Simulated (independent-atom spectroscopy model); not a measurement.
**X-ray reflectivity of BaTiO₃ / SrTiO₃**

Model calculation of the specular X-ray reflectivity by Parratt recursion with Névot-Croce roughness and Henke factors; no beam divergence or background; θ is the grazing angle of incidence, not 2θ. Photon energy 17479.3 eV; layers from the top.

```tsv
layer	density (g/cm³)	thickness (nm)	roughness of its top (nm)
BaTiO₃	5.27	39.3	0.97
SrTiO₃	5.12	substrate	0.67
```

```
θ (°)  log₁₀ R
 0.06    -0.01
 0.07    -0.01
 0.08    -0.02
 0.09    -0.02
  0.1    -0.02
 0.11    -0.03
 0.12    -0.04
 0.13    -0.05
 0.14    -0.11
 0.15    -0.57
 0.16    -0.85
 0.17    -1.12
 0.18    -1.28
 0.19    -1.45
  0.2    -1.62
 0.21    -1.74
 0.22    -1.85
 0.23    -1.98
 0.24    -2.11
 0.25    -2.21
 0.26    -2.29
 0.27    -2.40
 0.28    -2.52
 0.29    -2.61
  0.3    -2.67
 0.31    -2.76
 0.32    -2.86
 0.33    -2.96
 0.34    -3.03
 0.35    -3.09
 0.36    -3.18
 0.37    -3.29
 0.38    -3.37
 0.39    -3.43
  0.4    -3.49
 0.41    -3.58
 0.42    -3.68
 0.43    -3.76
 0.44    -3.81
 0.45    -3.87
 0.46    -3.96
 0.47    -4.07
 0.48    -4.14
 0.49    -4.18
  0.5    -4.24
 0.51    -4.34
 0.52    -4.45
 0.53    -4.52
 0.54    -4.56
 0.55    -4.62
 0.56    -4.72
 0.57    -4.83
 0.58    -4.90
 0.59    -4.94
  0.6    -5.00
 0.61    -5.10
 0.62    -5.22
 0.63    -5.29
 0.64    -5.32
 0.65    -5.38
```

The reflectivity stays below one half from 0.15° on. Away from its ends the grid shows no minima deeper than 0.02 in log₁₀ R, and log₁₀ R is -5.4 at 0.65°.
